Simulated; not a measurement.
A starting guess for TaAl:

```
CELL_PARAMETERS angstrom
      3.14671     0.00000     0.00000
      0.00000     3.14671     0.00000
      0.00000     0.00000     3.14671
ATOMIC_POSITIONS crystal
  Ta 0.00000 0.00000 0.00000
  Al 0.50000 0.50000 0.50000
```

Problem. What pressure does plane-wave PAW PBE find here?

Solution. 13.2 GPa.

Problem. Cell and atoms are relaxed under the start's symmetry. What changes?

Solution. The volume grows by 7.8 % and the energy changes by -47 meV/atom; space group Pm-3m. Structure at the end of this first relaxation, on a coarse k-mesh:
```
CELL_PARAMETERS angstrom
      3.22603     0.00000     0.00000
      0.00000     3.22603     0.00000
      0.00000     0.00000     3.22603
ATOMIC_POSITIONS crystal
  Ta 0.00000 0.00000 0.00000
  Al 0.50000 0.50000 0.50000
```

The start of the workflow was typed in or built on a structure type; neither database checked (COD, Materials Project) lists it. Whether it is the stable phase at ambient conditions was not checked. Symmetry was held in the PBE relaxation; its stability against distortions is not shown here. The run is not spin-polarised. Scalar-relativistic: spin–orbit coupling is off unless named, which matters more the heavier the elements.

Potentials: the earlier of the program's two PAW sets.
